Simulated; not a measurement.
B:
```cif
data_B36
_chemical_formula_sum 'B36'
_space_group_name_H-M_alt 'R-3m :H'
_space_group_IT_number 166
_space_group_name_Hall '-R 3 2"'
_cell_length_a 4.87624
_cell_length_b 4.87624
_cell_length_c 12.49882
_cell_angle_alpha 90.000
_cell_angle_beta 90.000
_cell_angle_gamma 120.000
loop_
_atom_site_label
_atom_site_type_symbol
_atom_site_symmetry_multiplicity
_atom_site_Wyckoff_symbol
_atom_site_fract_x
_atom_site_fract_y
_atom_site_fract_z
_atom_site_occupancy
B1 B 18 h 0.23786 0.11893 0.10831 1
B2 B 18 h 0.19726 0.39453 0.02433 1
```
(The calculation used a cell of 12 atoms; values per cell refer to that cell.)

Relaxed at zero pressure with PBEsol (plane waves, PAW).

The volume is lowered by 9 % and shape and atoms relax at that volume. What pressure results, and how do the axes share the change?

24.5 GPa; a -3.2 %, b -3.2 %, c -2.9 %; the energy rises by 46 meV/atom.

The gap sampled on the k-mesh is 1.36 eV before. And after?

0.90 eV.

Give the new structure.


Space group R-3m, hexagonal axes (No. 166); a = 4.721 Å, b = 4.721 Å, c = 12.136 Å, α = 90.00°, β = 90.00°, γ = 120.00°

| atom | site | symmetry | x | y | z |
|---|---|---|---|---|---|
| B | 18h | .m | 0.2400 | 0.1200 | 0.1081 |
| B | 18h | .m | 0.1996 | 0.3992 | 0.0250 |

The phase is kept; no other phase was compared at this pressure.

The PBEsol relaxation kept the symmetry of its start.

Potentials: the earlier of the program's two PAW sets. The files were generated under PBE; for other functionals the program regenerates the frozen cores, and for LDA and PBEsol the local potential too.
